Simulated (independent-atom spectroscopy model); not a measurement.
**X-ray fluorescence of PrSi₂Ni₉**

Material: PrSi₂Ni₉, density 8.232 g/cm³ (from a DFT-relaxed cell). Calculated with the Sherman equation for a thick sample under monochromatic light: primary fluorescence only, ideal detector. Only a fixed set of main lines is modelled (Kα, Kβ; from Sc Lℓ, Lη, Lα, Lβ1-4,6,15, Lγ1-3; from Gd Mα and Mβ, which are rough), and Siegbahn partners within 80 eV are merged at their weighted mean. Lines under 1 keV or 0.3 % are left out.

Input settings:

```yaml
task: "xrf"
elements: ["Pr", "Si", "Ni"]
counts: [1, 2, 9]
density: 8.232   # g/cm^3
photon_energy: 8.048   # keV
incidence_angle: 45   # deg
take_off_angle: 45   # deg
```

Conditions: 8.048 keV photons, incidence 45°, take-off 45° from the surface.

| energy (keV) | assignment | relative intensity | depth (μm) |
| --- | --- | --- | --- |
| 1.740 | Si Kα1,2 | 0.67 | 0.29 |
| 4.453 | Pr Lℓ | 3.2 | 2.2 |
| 4.929 | Pr Lη | 1.4 | 2.6 |
| 5.031 | Pr Lα1,2 | 100.0 | 2.7 |
| 5.489 | Pr Lβ1 | 63.0 | 3.1 |
| 5.497 | Pr Lβ4 | 7.1 | 3.1 |
| 5.593 | Pr Lβ3 | 11.0 | 3.2 |
| 5.660 | Pr Lβ6 | 1.1 | 3.3 |
| 5.851 | Pr Lβ2,15 | 20.8 | 3.4 |
| 6.327 | Pr Lγ1 | 10.4 | 3.0 |
| 6.610 | Pr Lγ2,3 | 4.0 | 2.9 |

The depth is the 1/e sampling depth of each line in this geometry.

No peak is listed for Ni: its lines are not excited, lie outside the range or fall under the cut.
